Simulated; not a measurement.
MoAs$_{2}$ in space group C2/m (No. 12; Mo on 4i, As on 4i, As on 4i) under volume change, plane-wave PAW LDA, shape and atoms relaxed at each volume.

```
V (Å³/atom)  E − E(relaxed) (meV/atom)  P (GPa)
-----------  -------------------------  -------
15.291                            33.1    11.51
15.779                             7.8     5.27
16.267                             0.0     0.00
16.755                             6.9    -4.43
17.243                            26.3    -8.15
```

Problem. What does a third-order Birch–Murnaghan fit give for V₀, B₀ and B′?

Solution. V₀ = 16.27 Å³/atom, B₀ = 161 GPa, B′ = 4.7.

The first step of the workflow began from a Materials Project structure, measured or hypothetical; the Crystallography Open Database copy checked does not list it. COD files the formula under space group No. 5. Its standing as an ambient phase is unchecked. Symmetry was held in the LDA relaxation; whether a distortion lowers the energy is not shown. No spin polarisation was allowed.

Potentials: the later of the program's two PAW sets.
